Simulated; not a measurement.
Data:

MgO:
```yaml
crystal:
  lattice:
    - [5.59033, 0.00000, 0.00000]
    - [0.00000, 5.59033, 0.00000]
    - [0.00000, 0.00000, 5.59033]
  atoms:
    - { symbol: Mg, position: [0.25000, 0.00000, 0.50000] }
    - { symbol: Mg, position: [0.75000, 0.00000, 0.50000] }
    - { symbol: Mg, position: [0.50000, 0.75000, 0.00000] }
    - { symbol: Mg, position: [0.50000, 0.25000, 0.00000] }
    - { symbol: Mg, position: [0.00000, 0.50000, 0.75000] }
    - { symbol: Mg, position: [0.00000, 0.50000, 0.25000] }
    - { symbol: O, position: [0.25000, 0.50000, 0.00000] }
    - { symbol: O, position: [0.75000, 0.50000, 0.00000] }
    - { symbol: O, position: [0.00000, 0.75000, 0.50000] }
    - { symbol: O, position: [0.00000, 0.25000, 0.50000] }
    - { symbol: O, position: [0.50000, 0.00000, 0.75000] }
    - { symbol: O, position: [0.50000, 0.00000, 0.25000] }
```

This is the PBEsol-relaxed structure.

All from PBEsol (plane waves, PAW), unless another level is named. Give the static dielectric constant ε0 (ions relaxed, cell fixed).

4.66.

And the Born charges (a third of the trace)?

Mg +1.69, O -1.69 e.

What about the electronic dielectric constant ε∞ (DFPT)?

2.66.

Space group Pm-3n. The workflow started from a Materials Project entry (that database holds measured and hypothetical structures alike); the Crystallography Open Database copy checked does not list it. It is not the phase usual at ambient conditions (space group No. 225). The cell was relaxed with PBEsol under the symmetry of its start; phonons on a q-mesh show no instability.

Potentials: the later of the program's two PAW sets.
